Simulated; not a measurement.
# Property card for two-dimensional CdTe

CdTe:
```
CdTe
1.0
    4.68385     0.00000     0.00000
   -2.34192     4.05633     0.00000
    0.00000     0.00000    27.00000
Cd Te
1 1
Direct
  0.33333   0.66667   0.50758
  0.66667   0.33333   0.49242
```
Free-standing layer in the xy plane with vacuum along z and no interaction between images.

Method: DFT-r²SCAN+D4 with PAW potentials. Lattice and atoms are relaxed at this level; other levels are named.

**Structure**

| Item | Result |
|---|---|
| In-plane lattice | a = 4.684 Å |
| Distance between the outermost nuclei | 0.41 Å |

**Electronic structure**

| Item | Value |
|---|---|
| Band gap | 1.68 eV (direct) |
| Valence-band maximum | at Γ |
| Conduction-band minimum | at Γ |
| Ionisation potential (Kohn–Sham) | 5.33 from the upper, 6.01 eV from the lower vacuum level |
| Electron affinity (Kohn–Sham) | 3.65 from the upper, 4.33 eV from the lower vacuum level |
| Electron effective mass, in the valley at Γ | 0.10 mₑ |
| Hole effective mass, in the valley at Γ | band 1: 0.62 mₑ; band 2: 0.10 mₑ |
| Step of the vacuum level across the layer | 0.68 eV |

Space group P3m1 (buckled honeycomb). The layer was typed in or built on a layer type; whether it exists free-standing was not checked. The cell was relaxed with r²SCAN+D4 under the symmetry of its start; its stability against distortions is not shown here. Spin–orbit coupling is left out wherever it is not named.

Potentials: the later of the program's two PAW sets.
